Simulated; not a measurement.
Relaxed-ion elastic tensor of MnS (nearly rock salt, R-3m) in GPa (Voigt order), plane-wave PAW r²SCAN; density 4.19 g/cm³, 17.25 Å³ per atom.

```csv
,1,2,3,4,5,6
1,150,49.9,53.1,2.0,0.0,0.0
2,49.9,150,53.1,-2.0,0.0,0.0
3,53.1,53.1,142,0.0,0.0,0.0
4,2.0,-2.0,0.0,46.5,0.0,0.0
5,0.0,0.0,0.0,0.0,46.5,2.0
6,0.0,0.0,0.0,0.0,2.0,50.0
```

Question: Is the crystal mechanically stable?

Answer: Yes: the smallest eigenvalue of C is 45.6 GPa.

Question: Work out the Voigt, Reuss and Hill averages.

Answer: K_V = 83.8, K_R = 83.8, K_H = 83.8; G_V = 47.6, G_R = 47.5, G_H = 47.6 GPa.

Question: Give Young's modulus, Poisson's ratio, Pugh's ratio and the universal anisotropy index.

Answer: E = 9KG/(3K + G) = 120 GPa; ν = 0.26; K/G = 1.76 (near the Pugh limit of 1.75, no verdict); A_U = 5G_V/G_R + K_V/K_R − 6 = 0.02.

Question: Estimate the sound speeds and the Debye temperature.

Answer: v_l = √((K + 4G/3)/ρ) = 5930 m/s, v_t = √(G/ρ) = 3370 m/s, mean 3750 m/s; Θ = (h/k)(3n/4πV)^(1/3) v_m = 432 K.

The cell lies within 0.08 Å of space group Fm-3m (rock salt), so the lower symmetry may be a remainder of the relaxation or due to the spin order. The cell was relaxed with r²SCAN under the symmetry of its start, as lowered by the spin order. The final state is antiferromagnetic, chosen from 3 collinear starts compared on coarse meshes (ties went to the first, and starts can fall back to one state), not a proven ground state. Other orbital occupations within this spin state were not tried. No Hubbard U is applied.

Potentials: the later of the program's two PAW sets.
